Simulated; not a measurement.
Question: P$_{2}$Ru in space group Pnnm (No. 58; P on 4g, Ru on 2a) is relaxed with PBE in a plane-wave PAW code. What lattice parameters of the conventional cell result?

Answer: a = 5.140 Å, b = 5.922 Å, c = 2.900 Å.

Question: Give the free coordinates with the occupied sites.

Answer: In one choice of origin and axes:

```json
[
 {"atom": "P", "site": "4g", "symmetry": "..m", "x": "0.1624", "y": "0.3725", "z": "0.0000"},
 {"atom": "Ru", "site": "2a", "symmetry": "..2/m", "x": "0.0000", "y": "0.0000", "z": "0.0000"}
]
```

Question: Is it a metal or does it have a gap at this level?

Answer: A gap of 0.49 eV, indirect.

The workflow started from a Materials Project entry (that database holds measured and hypothetical structures alike); the Crystallography Open Database files this formula in space group No. 58, but the cells were not matched. Its standing as an ambient phase is unchecked. The cell was relaxed with PBE under the symmetry of its start; its stability against distortions is not shown here. No spin polarisation was allowed. Spin–orbit coupling is left out wherever it is not named.

Potentials: the later of the program's two PAW sets.
